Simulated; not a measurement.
A geometry of AlFe away from equilibrium: step 15 of the relaxation of a generated cell, AlFe placed in the AFLOW prototype AB_oP8_62_c_c (B31, as in MnP). These are PBE (plane waves to 420 eV, PAW, scalar-relativistic) values and carry that method's errors. Γ-centred k-mesh 7×10×6 on the run's cell (coarser than for final values), Fermi–Dirac smearing 0.05 eV.

```xyz
8
Lattice="5.9803 0.0000 0.0000 0.0000 2.6804 0.0000 0.0000 0.0000 6.5534" Properties=species:S:1:pos:R:3:forces:R:3 pbc="T T T" free_energy=-20071.886 pressure_GPa=3.3
Al     3.0939     0.6701     4.4515   -0.0007    0.0000    0.0073
Al     0.1038     0.6701     5.3786   -0.0007    0.0000   -0.0073
Al     2.8864     2.0103     2.1019    0.0007    0.0000   -0.0073
Al     5.8766     2.0103     1.1748    0.0007    0.0000    0.0073
Fe     3.9478     0.6701     0.2867   -0.0132    0.0000   -0.0077
Fe     0.9576     0.6701     2.9900   -0.0132    0.0000    0.0077
Fe     2.0326     2.0103     6.2667    0.0132    0.0000    0.0077
Fe     5.0227     2.0103     3.5633    0.0132    0.0000   -0.0077
```

Positions in Å, forces in eV/Å, free energy of the cell in eV (comparable only within this code, potentials and settings). Largest force: 0.02 eV/Å, on Fe5, Fe6, Fe7, Fe8 (atoms numbered as listed); the geometry lies 0.01 eV/atom above the end of its relaxation.

Spin-polarised start, with parallel moments on Fe.

Spin state reached: ferromagnetic (net 0.75 μB/atom), from parallel starting moments; other spin orders were not run from this start.

The run could not lose the symmetry of its start, so the end can be a saddle point.

The end of the path is a generated cell of AlFe: the first start was made by placing the elements on the sites of a structure type, and the end was not matched to a known phase here, so it may be hypothetical. Known forms of AlFe include space group No. 221.
